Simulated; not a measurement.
## TiPt, a database entry at a rescaled volume

```
Pt Ti
1.0
     3.15377    0.00000    0.00000
     0.00000    3.15377    0.00000
     0.00000    0.00000    3.15377
Pt Ti
1 1
Direct
  0.00000 0.00000 0.00000
  0.50000 0.50000 0.50000
```

Single point with r2SCAN, no spin polarisation. Cutoff 500 eV, PAW datasets, 8×8×8 Γ-centred k mesh, cold filling (width 0.0222 eV).

Task: Metal or insulator?

Result: It is a metal, with about 2.5 states/eV a cell as the mean within 0.25 eV of the Fermi level, mostly Ti d (67 %) and Pt d (21 %).

Task: Which element gives electrons and which takes them?

Result: Bader charges in e: Ti +1.56, Pt -1.56. In the mean Ti gives up most and Pt takes most.

Task: What do density and ELF say about some of the short contacts?

Result: Pt–Ti at 2.73 Å: least valence density 0.29 e/Å³ and ELF 0.22 there. Pt–Pt at 3.15 Å: least valence density 0.25 e/Å³ and ELF 0.28 there. Ti–Ti at 3.15 Å: least valence density 0.15 e/Å³ and ELF 0.21 there. Both are smooth PAW fields, read partly inside the augmentation spheres.

Task: What does the stress say?

Result: The pressure is 1.3 GPa (compression positive), so with the atoms held at these fractions the cell would first expand.

Task: What is the formation energy?

Result: -0.83 eV an atom against the elements' usual phases (free molecules for gases, crystals otherwise, with no correction for O₂ or N₂), so it is bound against them; other compounds may still compete. Relaxing would lower it.

Origin: a database entry at a rescaled volume. Caveats: many states at the Fermi level without spin polarisation, so a magnetic state may lie lower.

Cost: the run behind this (2 atoms in its input) took 9.7 s of wall time on one thread (processor not recorded). The program was a development build.
